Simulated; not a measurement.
Is this SrTaRh2 stable against decomposition?

Computed with DFT PBE, scalar-relativistic, plane waves, PAW. All cells share a 420 eV cutoff and Γ-centred k meshes spaced at most about 0.3 Å⁻¹ (about 0.25 or finer for metals, 2π included). No spin polarisation.

The zero of energy is the elements' standard structures at the same level; no fitted shifts are applied.

All energies are static (0 K, no zero-point motion). Spin–orbit coupling, which can matter for Ta, is left out.

The competitors are the elements and 5 reference phases of this chemical system (from databases or known types: Sr2Rh, Sr8Rh5, SrRh2, TaRh2, TaRh3), relaxed at the same level; other known phases may be missing.

The candidate was reached from: AlGaP2 type (P-4m2).

```cif
data_structure
_symmetry_space_group_name_H-M 'P-4m2'
_symmetry_Int_Tables_number 115
_cell_length_a 3.1918
_cell_length_b 3.1918
_cell_length_c 9.0007
_cell_angle_alpha 90.000
_cell_angle_beta 90.000
_cell_angle_gamma 90.000
_cell_volume 91.69
loop_
_atom_site_label
_atom_site_type_symbol
_atom_site_symmetry_multiplicity
_atom_site_Wyckoff_symbol
_atom_site_fract_x
_atom_site_fract_y
_atom_site_fract_z
_atom_site_occupancy
Sr1 Sr 1 a 0.00000 0.00000 0.00000 1
Ta1 Ta 1 c 0.50000 0.50000 0.50000 1
Rh1 Rh 2 g 0.00000 0.50000 0.29379 1
```

The lowest competing mixture at this composition:

| phase | space group | source | share of atoms | ΔE_f (eV/atom) |
| --- | --- | --- | --- | --- |
| Sr | - | element | 0.2500 | 0.000 |
| TaRh2 | Pnma (No. 62) | Materials Project | 0.7500 | -0.578 |

Question: What are the hull's energy here, the candidate's formation energy and its margin?

Answer: The hull lies at -0.433 eV/atom, the weighted sum of the last column. The candidate has 0.403 eV/atom, which is 0.84 eV/atom above it. The candidate matches no cell in the subsets of the Crystallography Open Database and the Materials Project at hand. A phase this far over the hull is unlikely to be made.
